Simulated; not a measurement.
**How far is this Al4Cu from the hull?**

The calculation used DFT PBE, scalar-relativistic, plane waves, PAW. Settings: cutoff 420 eV, Γ-centred meshes spaced at most about 0.3 Å⁻¹, and about 0.25 Å⁻¹ or finer for metals (2π included), Gaussian smearing. No spin polarisation.

Energies over the elements count from the elements' standard structures at the same level, with no fitted energy shifts.

These are static total energies at zero pressure.

The competitors are the elements and 6 reference phases of this chemical system (from databases or known types: Al2Cu, Al3Cu, Al3Cu2, Al4Cu9, AlCu, AlCu3), relaxed at the same level; other known phases may be missing.

The candidate was reached from: Al and Cu ordered on hcp sites.

```
Al Cu
1.0
     2.83616    0.00000    0.00000
    -1.41808    2.45618    0.00000
     0.00000    0.00000   22.23208
Al Cu
8 2
Direct
  0.33333 0.66667 0.84159
  0.33333 0.66667 0.05321
  0.33333 0.66667 0.44679
  0.33333 0.66667 0.65841
  0.66667 0.33333 0.94679
  0.66667 0.33333 0.15841
  0.66667 0.33333 0.34159
  0.66667 0.33333 0.55321
  0.33333 0.66667 0.25000
  0.66667 0.33333 0.75000
```

Question: Where does it stand against these competitors?

Answer: Not stable. Its formation energy is -0.007 eV/atom. The lowest competing mixture at this composition is this:

```csv
phase,space group,source,share of atoms,ΔE_f (eV/atom)
Al,-,element,0.4000,0.000
Al2Cu,Fm-3m (No. 225),Materials Project,0.6000,-0.185
```

The mixture lies at -0.111 eV/atom, and the candidate lies 104 meV/atom above it. The candidate matches no cell in the subsets of the Crystallography Open Database and the Materials Project at hand. It is metastable at best. Whether it is a true minimum wasn't tested by phonons.
